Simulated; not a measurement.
SrO:
```cif
data_O4Sr4
_chemical_formula_sum 'Sr4 O4'
_space_group_name_H-M_alt 'Fm-3m'
_space_group_IT_number 225
_space_group_name_Hall '-F 4 2 3'
_cell_length_a 5.19497
_cell_length_b 5.19497
_cell_length_c 5.19497
_cell_angle_alpha 90.000
_cell_angle_beta 90.000
_cell_angle_gamma 90.000
loop_
_atom_site_label
_atom_site_type_symbol
_atom_site_symmetry_multiplicity
_atom_site_Wyckoff_symbol
_atom_site_fract_x
_atom_site_fract_y
_atom_site_fract_z
_atom_site_occupancy
Sr1 Sr 4 a 0.00000 0.00000 0.00000 1
O1 O 4 b 0.50000 0.50000 0.50000 1
```
(The calculation used a cell of 2 atoms; values per cell refer to that cell.)

This is the PBE-relaxed structure.

Question: All from PBE (plane waves, PAW), unless another level is named. Estimate the Bader charges.

Answer: Sr +1.49, O -1.49 e.

Question: What about the electronic dielectric constant ε∞ (DFPT)?

Answer: 3.79.

Question: Predict the static dielectric constant ε0 (ions relaxed, cell fixed).

Answer: 21.0.

Question: What about the Born charges (a third of the trace)?

Answer: Sr +2.44, O -2.44 e.

The PBE relaxation kept the symmetry of its start; phonons on a q-mesh show no instability. Scalar-relativistic: spin–orbit coupling is off unless named, which matters more the heavier the elements.

Potentials: the later of the program's two PAW sets.
